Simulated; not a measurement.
CdO:
```
CdO
1.0
    0.00000     2.35282     2.35282
    2.35282     0.00000     2.35282
    2.35282     2.35282     0.00000
O Cd
1 1
Direct
  0.00000   0.00000   0.00000
  0.50000   0.50000   0.50000
```

This is the HSE06-relaxed structure.

Q: All from plane-wave PAW HSE06, unless another level is named. Give the smallest direct gap on the standard path.

A: 2.27 eV.

Q: What about the band gap?

A: 0.90 eV (indirect).

Q: Give the valence-band maximum.

A: at L.

Q: Predict the conduction-band minimum.

A: at Γ.

Space group Fm-3m (rock salt). The cell was relaxed with HSE06 under the symmetry of its start. The volume moved by 20 % from the start of the relaxation. The hybrid was solved on a coarse mesh, the path and, where they were found, the r²SCAN edge points; its band edges are the extreme levels among these. Scalar-relativistic: spin–orbit coupling is off unless named, which matters more the heavier the elements.

Potentials: the later of the program's two PAW sets.
